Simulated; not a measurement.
Data:

RuC:
```
CELL_PARAMETERS angstrom
      2.63329     0.00000     0.00000
      0.00000     2.63329     0.00000
      0.00000     0.00000     2.63329
ATOMIC_POSITIONS crystal
  Ru 0.00000 0.00000 0.00000
  C  0.50000 0.50000 0.50000
```

This is the PBEsol-relaxed structure.

Q: All from DFT-PBEsol with PAW potentials, unless another level is named. Give the electronic character.

A: metallic (no gap).

Q: Predict the formation energy from the elements (no fitted shifts).

A: 1.06 eV/atom.

Q: What about the density of states at the Fermi level?

A: 0.67 states/eV per atom (mean over ±0.08 eV).

Q: Predict the gap with spin–orbit coupling.

A: none (metallic).

Space group Pm-3m (CsCl type). A made-up cell: these elements were put on the sites of a structure type; neither database checked (COD, Materials Project) lists it. Whether it is the stable phase at ambient conditions was not checked. The PBEsol relaxation kept the symmetry of its start. At this level the phase is dynamically unstable (imaginary phonons). The run is not spin-polarised. The references are the lowest solids computed at this level, not always the standard phases. Scalar-relativistic: spin–orbit coupling is off unless named, which matters more the heavier the elements.

Potentials: the earlier of the program's two PAW sets. The files were generated under PBE; for other functionals the program regenerates the frozen cores, and for LDA and PBEsol the local potential too.
